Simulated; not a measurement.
An input:

Input:
```yaml
crystal:
  lattice:
    - [0.0, 2.126854822, 2.126854822]
    - [2.126854822, 0.0, 2.126854822]
    - [2.126854822, 2.126854822, 0.0]
  atoms:
    - { symbol: O, position: [0.0, 0.0, 0.0] }
    - { symbol: Mg, position: [0.5, 0.5, 0.5] }
kpoints:
  mp_grid: { grid: [11, 11, 11] }
basis: { xc_grid: 2 }
hamiltonian:
  xc: pbe
  pseudopotentials: { kind: paw }
scf:
  occupations: { method: gaussian, width: 0.01 }
relax:
  f_tol: 0.01
  max_steps: 60
  cell: { stress_tol: 0.03 }
output: { eigenvalues: true }
```

Q: How many symmetry operations and irreducible k-points will the run report?

A: 48 operations, 56 of 1331 k-points.

Q: With a cutoff of 420 eV, how many plane waves at Γ?

A: 339.

It took around 1.4 core-seconds (rough) on shared server cores.

Space group Fm-3m (rock salt). Symmetry was held in the PBE relaxation.

Potentials: the later of the program's two PAW sets.

The program is a plane-wave DFT code.
